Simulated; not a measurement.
# GaO: balancing the decomposition

All numbers below come from DFT PBE, scalar-relativistic, plane waves, PAW. Settings: cutoff 420 eV, Γ-centred meshes spaced at most about 0.3 Å⁻¹, and about 0.25 Å⁻¹ or finer for metals (2π included), Gaussian smearing. No spin polarisation.

Energies over the elements count from the elements' standard structures at the same level (O₂ as a molecule), with no fitted energy shifts.

Temperature and zero-point effects are left out. In GaO F-43m an odd number of electrons in the primitive cell allows no gap without spin; a larger cell or a magnetic state could open one.

A trial structure of GaO (reached from: CuCl type (F-43m); relaxed: space group F-43m (No. 216), a = 4.850 Å) has a formation energy of -1.012 eV/atom. At its composition the lowest mixture among the elements and 3 reference phases computed alike (others may be missing) consists of these:

```tsv
phase	source	ΔE_f (eV/atom)
Ga (solid)	element	-0.001
Ga2O3 (C2/m)	Materials Project	-1.823
```

The lowest database cell of Ga (-0.001) lies slightly below the reference, hence the non-zero entry.

Question: Write the balanced decomposition and find its energy per atom, per formula unit and per mole of formula units.

Answer: Balancing Ga and O gives 3 GaO → Ga + Ga2O3. The left side holds 6 atoms, and the products take 1/6 (Ga) and 5/6 (Ga2O3) of them. The mixture therefore lies at 1/6 × (-0.001) + 5/6 × (-1.823) = -1.519 eV/atom. The reaction energy is -1.519 − (-1.012) = -0.507 eV/atom. Times 2 atoms that is -1.014 eV per GaO, and times 96.485 it is -98 kJ per mole of GaO. Decomposition is downhill, so the trial structure is unstable against this mixture.
